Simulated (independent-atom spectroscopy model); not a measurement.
# Ion backscattering of NdSiGe

Material: NdSiGe, density 6.173 g/cm³ (from a DFT-relaxed cell). Calculated for a thin film: kinematic factor at the mean atomic weight, Rutherford cross section in the laboratory frame with L'Ecuyer screening, area = atoms × cross section. Energy loss, isotope splitting and nuclear resonances are left out, resolution is ideal, and atoms about as light as the ion give no peak.

Conditions: 0.1 MeV ¹H ions, scattering angle 120°.

```
energy (keV)  assignment  relative intensity  kinematic factor  cross section (b/sr)
        89.8          Si                 6.0            0.8979                  44.3
        95.9          Ge                30.5            0.9592                   224
        97.9          Nd               100.0            0.9793                   733
```
